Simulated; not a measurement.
A distorted cell of YN (rock salt):

```xyz
2
Lattice="0.0000 2.4529 2.4529 2.4529 0.0000 2.4529 2.4529 2.4529 0.0000" Properties=species:S:1:pos:R:3 pbc="T T T"
Y      2.4529     2.4529     2.4813
N      0.0000     0.0000    -0.1800
```

Computed with PBE (plane waves to 420 eV, PAW, scalar-relativistic). k mesh 12×12×12 (Γ-centred), Fermi-Dirac smearing 0.05 eV. Compression counts positive. The relaxation of YN began in Pnma and ended in this group. YN is run without spin polarisation. YN was relaxed with its symmetry unable to fall.

What forces act on the atoms (eV/Å, Cartesian)?


```csv
atom,Fx,Fy,Fz
Y1,0.000,0.000,-0.755
N2,0.000,0.000,0.755
```

What is the stress tensor (GPa)?


```
  -0.87     0.00     0.00
   0.00    -0.87     0.00
   0.00     0.00     7.34
```
The pressure, a third of the trace, is 1.87 GPa.

(For displaced atoms, the force is minus the slope of the energy, and its curvature is a force constant, which sets phonon frequencies.)
